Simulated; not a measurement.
The cell whose phonons are given is a generated cell of ZrS2: the first start was made by placing the elements on the sites of a structure type, and the end was not matched to a known phase here, so it may be hypothetical. Known forms of ZrS2 include space group No. 164.

Phonons of a relaxed structure of ZrS₂ by density-functional perturbation theory (low response-accuracy setting, no LO–TO term) at Γ and zone-boundary points with q components 0 or ½ of the primitive reciprocal vectors. Level of theory: PBEsol (plane waves to 420 eV, PAW, scalar-relativistic). Γ-centred k-mesh 10×10×10, Fermi–Dirac smearing 0.05 eV. The values are rounded to 5 cm⁻¹; in metals and narrow-gap cells they move by 10 % and more with mesh and smearing.

```xyz
3
Lattice="0.0000 3.0943 3.0943 3.0943 0.0000 3.0943 3.0943 3.0943 0.0000" Properties=species:S:1:pos:R:3 pbc="T T T"
Zr     0.0000     0.0000     0.0000
S      1.5472     1.5472     1.5472
S      4.6415     4.6415     4.6415
```

Space group Fm-3m (No. 225), fluorite type.

Task: Is this structure dynamically stable at those wavevectors?

Result: It is dynamically unstable: imaginary modes at X (½, ½, 0) (305i cm⁻¹).

Task: Give the phonon wavenumbers.

Result: 
```
q                   wavenumbers (cm⁻¹; i marks imaginary)
-----------  --------------------------------------------
Γ                              0 (×3), 160 (×3), 265 (×3)
L (½, 0, 0)    60 (×2), 125, 150 (×2), 230, 255, 260 (×2)
X (½, ½, 0)  305i, 50i (×2), 155 (×2), 210, 260 (×2), 335
```

Task: The atoms are displaced along the most unstable mode at X (½, ½, 0) (largest move 0.15 Å) and cell and atoms are relaxed. What results?

Result: The pattern moves Zr by 0.00, S by 1.00 (largest amplitude of each element, relative to the largest of all) and lowers the symmetry to P4₂/nmc (No. 137) in a cell of 6 atoms. On relaxation it does not go back: it reaches P4₂/nmc (No. 137), 0.06 eV/atom below the parent; volume +1.3 %.

ZrS$_{2}$ is modelled in the tetragonal space group P4₂/nmc, origin choice 1 (No. 137), Pearson symbol tP6. Cell: a = b = 4.368 Å, c = 6.295 Å, α = β = γ = 90.00°. Zr on 2a sees 4 S at 2.537 Å and 4 S at 2.866 Å. S on 4d is surrounded by 2 Zr at 2.537 Å and 2 Zr at 2.866 Å (tetrahedral). (Neighbours: up to the widest gap in distance over summed covalent radii, below 1.35, at either atom; cation-cation and far metal-metal contacts left out.)

No spin polarisation in the result.
